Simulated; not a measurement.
GaN:
```
GaN
1.0
    0.00000     2.09048     2.09048
    2.09048     0.00000     2.09048
    2.09048     2.09048     0.00000
Ga N
1 1
Direct
  0.00000   0.00000   0.00000
  0.50000   0.50000   0.50000
```

This is the LDA-relaxed structure.

### Question
All from DFT-LDA with PAW potentials, unless another level is named. Give the static dielectric constant ε0 (ions relaxed, cell fixed).

### Answer
52.3.

### Question
And the Born charges (a third of the trace)?

### Answer
Ga +3.55, N -3.55 e.

### Question
And the electronic dielectric constant ε∞ (DFPT)?

### Answer
7.94.

Space group Fm-3m (rock salt). This is a known high-pressure phase of the composition, computed here at zero pressure and temperature. The LDA relaxation kept the symmetry of its start; phonons on a q-mesh show no instability. Spin–orbit coupling is left out wherever it is not named.

Potentials: the later of the program's two PAW sets.
